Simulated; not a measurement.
One crystal and one scan (energy against volume) at two levels, PBE (plane waves to 420 eV, PAW, scalar-relativistic) and PBEsol (plane waves to 420 eV, PAW, scalar-relativistic), each from its own relaxed cell and on its own mesh.

The crystal is ZnGeP2 (chalcopyrite); the cell is scaled evenly about its relaxed volume V₀.

Energies are smeared free energies. Relaxed ZnGeP2 has the space group of a phase filed in the COD or a table of measured cells, and wasn't matched to it further. ZnGeP2 was relaxed with its symmetry unable to fall. With the shape held, the modulus is that of even scaling; a crystal free to change shape is softer.

```tsv
quantity	run 1	run 2
Lattice constant a (Å)	5.500	5.424
Lattice constant c (Å)	10.84	10.71
Relaxed volume (Å³/atom)	20.50	19.69
Band gap of the relaxed cell, no spin-orbit coupling (eV)	1.14	1.07
Bulk modulus at fixed cell shape B₀ (third-order Birch-Murnaghan fit) (GPa)	74.2	83.2
```

Which run is which level?

Run 1 is PBE, run 2 is PBEsol. PBE gives the higher value for: lattice constant a; lattice constant c; relaxed volume; band gap of the relaxed cell, no spin-orbit coupling. PBE gives the lower value for: bulk modulus at fixed cell shape B₀. Neither level is exact: the differences show how much the result hangs on the functional.

(A scan under strain: stresses follow from slopes of the energy per volume, elastic moduli from its curvatures.)
